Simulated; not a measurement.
**Question.** La3Tl (Cu3Au type, Pm-3m) is relaxed with the unnamed program at the PBE level (PAW). What lattice parameters of the conventional cell result?

**Answer.** a = 5.083 Å.

The workflow started from a Materials Project entry (that database holds measured and hypothetical structures alike); the Crystallography Open Database files this formula in space group No. 221, but the cells were not matched. Its standing as an ambient phase is unchecked. The cell was relaxed with PBE under the symmetry of its start; its stability against distortions is not shown here. The workflow began spin-polarised and lost its moments. Scalar-relativistic: spin–orbit coupling is off unless named, which matters more the heavier the elements.

Potentials: the later of the program's two PAW sets.
